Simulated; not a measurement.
Here is the system:

TbSb:
```
CELL_PARAMETERS angstrom
      0.00000     3.11952     3.11952
      3.11952     0.00000     3.11952
      3.11952     3.11952     0.00000
ATOMIC_POSITIONS crystal
  Tb 0.50000 0.50000 0.50000
  Sb 0.00000 0.00000 0.00000
```
The run started spin-polarised and ended ferromagnetic.

This is the r²SCAN-relaxed structure.

All from r²SCAN in a plane-wave PAW code, unless another level is named. Give the electronic character.

metallic (no gap).

And the density of states at the Fermi level?

0.06 states/eV per atom (mean over ±0.08 eV).

Space group Fm-3m (rock salt). The workflow started from a Materials Project entry (that database holds measured and hypothetical structures alike); the Crystallography Open Database files this formula in space group No. 225, but the cells were not matched. Its standing as an ambient phase is unchecked. The r²SCAN relaxation kept the symmetry of its start; whether a distortion lowers the energy is not shown. Spin order of the final state: ferromagnetic, the only order run, not a proven ground state. The cell computed holds one magnetic atom, so no antiferromagnetic order was within reach. Caveat: open 4f shells can settle in a state that is not the lowest. Other orbital occupations within this spin state were not tried. No Hubbard U is applied. Spin–orbit coupling is left out wherever it is not named.

Potentials: the later of the program's two PAW sets.
